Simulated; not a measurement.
Relaxed Mg2Sn (antifluorite type, space group Fm-3m):

```yaml
crystal:
  lattice:
    - [0.00000, 6.81611, 6.81611]
    - [3.40806, 0.00000, 3.40806]
    - [3.40806, 3.40806, 0.00000]
  atoms:
    - { symbol: Sn, position: [0.00000, 0.00000, 0.00000] }
    - { symbol: Sn, position: [0.50000, 0.00000, 0.00000] }
    - { symbol: Mg, position: [0.12500, 0.25000, 0.25000] }
    - { symbol: Mg, position: [0.62500, 0.25000, 0.25000] }
    - { symbol: Mg, position: [0.37500, 0.75000, 0.75000] }
    - { symbol: Mg, position: [0.87500, 0.75000, 0.75000] }
```

A phonon eigenvector at L = (0.5, 0.0, 0.0) is frozen into this cell: atom i moves by Q times the vector below, so Q is the largest atomic displacement, in Å. The cell is held. (q is in reciprocal vectors of the primitive cell; the cell shown is doubled to hold the pattern.)

```
atom       x       y       z
----  ------  ------  ------
Mg3    0.577  -0.577  -0.577
Mg4   -0.577   0.577   0.577
Mg5    0.577  -0.577  -0.577
Mg6   -0.577   0.577   0.577
```

Atoms not listed stay in place.

Method: PBE (plane waves to 420 eV, PAW, scalar-relativistic). k mesh 6×12×12 (Γ-centred), Fermi-Dirac smearing 0.05 eV. Energies are smeared free energies. With partly filled bands, energies and forces of such displacements shift with the k mesh and the smearing. At this level the bands of Mg2Sn touch or barely overlap; measurements give the solid a gap. Mg2Sn was relaxed with its symmetry unable to fall. The zero of ΔE is the undisplaced structure.

```tsv
Q (Å)	ΔE (meV/cell)
-0.280	765
-0.187	353
-0.093	91
0.000	0
0.093	91
0.187	353
0.280	765
```

Problem. Which DFPT wavenumber at L = (0.5, 0.0, 0.0) belongs to this mode?
A. 188 cm⁻¹
B. 48 cm⁻¹
C. 109 cm⁻¹
D. 244 cm⁻¹

Solution. D, 244 cm⁻¹. The curvature of the scan gives 244 cm⁻¹

(A displaced cell: forces are minus the slopes of the energy, force constants its curvatures, and phonons follow from these.)
